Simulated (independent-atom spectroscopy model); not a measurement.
MgMn₄O₈: electron backscattering and penetration

Material: MgMn₄O₈, density 4.048 g/cm³ (from a DFT-relaxed cell). Monte Carlo simulation with 6000 electron tracks, free-atom Dirac elastic cross sections and the Joy-Luo stopping power; no straggling, secondaries or channelling.

Beam tilt 70° from the normal.

```tsv
beam (keV)	backscatter coefficient	mean exit energy / beam energy	depth holding 99 % of tracks (nm)	median deposition depth (nm)	radius holding 90 % of exits (nm)
2	0.49	0.73	42	9.1	30
25	0.52	0.78	2800	680	2000
30	0.53	0.79	3700	930	2700
```

Run: 0.93 s of CPU time on 1 thread of Intel(R) Xeon(R) Processor @ 2.60GHz (shared host), peak memory 0.87 GiB.
